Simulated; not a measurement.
## Profile along the Si–Si line in hypothetical CoSi2 (space group P6/mmm)

hypothetical CoSi$_{2}$ (space group P6/mmm)

Space group P6/mmm (No. 191); a = 4.119 Å, b = 4.119 Å, c = 2.477 Å, α = 90.00°, β = 90.00°, γ = 120.00°

```tsv
atom	site	symmetry	x	y	z
Co	1a	6/mmm	0.0000	0.0000	0.0000
Si	2d	-6m2	0.3333	0.6667	0.5000
```

Fields along a shortest Si–Si line of a (-1 1 0 0) plane (2.48 Å), from Si to Si, interpolated on the slice's grid (step about 0.2 Å). All values below come from PBEsol (plane waves to 420 eV, PAW, scalar-relativistic). k mesh 13×13×19. These are valence fields of a PAW run, semicore shells included where kept as valence: close to a nucleus they are smooth pseudo fields. CoSi2 is run without spin polarisation. CoSi2 was placed on the given prototype; in this space group it isn't among the measured cells at hand, so it is a hypothetical phase, unless it forms under other conditions; the measured ambient cells at hand have space group No. 225. CoSi2 was relaxed with its symmetry unable to fall.

```
distance from Si (Å)  valence electron density (e/Å³)  electron localisation function
--------------------  -------------------------------  ------------------------------
0.00                                             0.04                               x
0.25                                             0.11                               x
0.50                                             0.29                               x
0.74                                             0.43                            0.66
0.99                                             0.43                            0.77
1.24                                             0.40                            0.76
1.49                                             0.43                            0.77
1.74                                             0.43                            0.66
1.98                                             0.29                               x
2.23                                             0.11                               x
2.48                                             0.04                               x
```

x: too close to a nucleus for the ELF to mean much.

Density on the Si–Si line (2.48 Å) at its midpoint: 0.40 e/Å³. ELF at that point: 0.76. ELF maximum in the middle third of the Si–Si line: 0.77, 1.0 Å from Si.
